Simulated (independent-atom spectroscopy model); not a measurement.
Simulated ion backscattering from a thin film (Rutherford cross sections with L'Ecuyer screening, mean atomic weights, no energy loss or resonances); ideal resolution, and atoms about as light as the ion give no peak. Conditions: 2 MeV ⁴He ions, scattering angle 150°.

Q: Which composition gives this spectrum?

```tsv
energy (keV)	relative intensity
1655	25.4
1862	100.0
```

In this model the signal per atom, relative to the largest, is 0.169 for the peak at 1655, 1.00 for the peak at 1862.

A. Bi₄Se₃
B. Bi₂Se₃
C. BiSe₂
D. Bi₂Se

A: B. Assignments: 1655 Se, 1862 Bi. Intensity over signal per atom gives Se 25.4/0.169 ≈ 150, Bi 100.0/1.00 ≈ 100, in the ratio 3 : 2.
